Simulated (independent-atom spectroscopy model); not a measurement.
X-ray reflectivity of ZrN / SrTiO₃

Simulated: specular X-ray reflectivity by Parratt recursion with Névot-Croce roughness and Henke factors; no beam divergence or background; θ is the grazing angle of incidence, not 2θ. Photon energy 17479.3 eV; layers from the top.

| layer | density (g/cm³) | thickness (nm) | roughness of its top (nm) |
| --- | --- | --- | --- |
| ZrN | 6.71 | 2.55 | 0.85 |
| SrTiO₃ | 5.12 | substrate | 0.74 |

(θ (°), log₁₀ R): (0.100, -0.02), (0.150, -0.48), (0.200, -1.39), (0.250, -1.90), (0.300, -2.30), (0.350, -2.66), (0.400, -3.01), (0.450, -3.36), (0.500, -3.73), (0.550, -4.10), (0.600, -4.50), (0.650, -4.93), (0.700, -5.37), (0.750, -5.81), (0.800, -6.21), (0.850, -6.53), (0.900, -6.79), (0.950, -7.02), (1.000, -7.26), (1.050, -7.54), (1.100, -7.85), (1.150, -8.20), (1.200, -8.59)

The reflectivity stays below one half from 0.15° on. Away from its ends the grid shows no minima deeper than 0.02 in log₁₀ R, and log₁₀ R is -8.6 at 1.2°.
